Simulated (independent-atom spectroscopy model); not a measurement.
BPd₂: photoelectron survey

Material: BPd₂, density 9.928 g/cm³ (from a cell in the Crystallography Open Database). Simulated without chemical shifts from Dirac-Slater cross sections, dipole angular factors and TPP-2M paths; analyser transmission is flat. The TPP-2M gap parameter is set to 0, which shortens the paths if the solid is an insulator. Listed are full shells bound by more than 14 eV, with kinetic energy above 150 eV and area above 1 % of the strongest (a doublet is listed only if both partners pass the cuts on binding and kinetic energy, and then whole if its stronger partner passes 1 %); Auger lines and the 2s levels of N, O and F are left out, and shallow levels are bands in real solids.

Conditions: photon energy 1486.7 eV, 90° between source and analyser.

```csv
binding energy (eV),assignment,relative intensity
50.9,Pd 4p3/2,17.1
55.7,Pd 4p1/2,8.8
87.1,Pd 4s,8.5
188.0,B 1s,3.2
335.2,Pd 3d5/2,100.0
340.5,Pd 3d3/2,69.0
532.3,Pd 3p3/2,77.4
559.9,Pd 3p1/2,37.8
671.6,Pd 3s,27.6
```

Task: How do the shares of the listed intensity compare with the atomic fractions?

Result: Pd: 99.1 % of the intensity, 66.7 % of the atoms; B: 0.9 % of the intensity, 33.3 % of the atoms. Subshell cross sections and mean free paths differ from peak to peak.
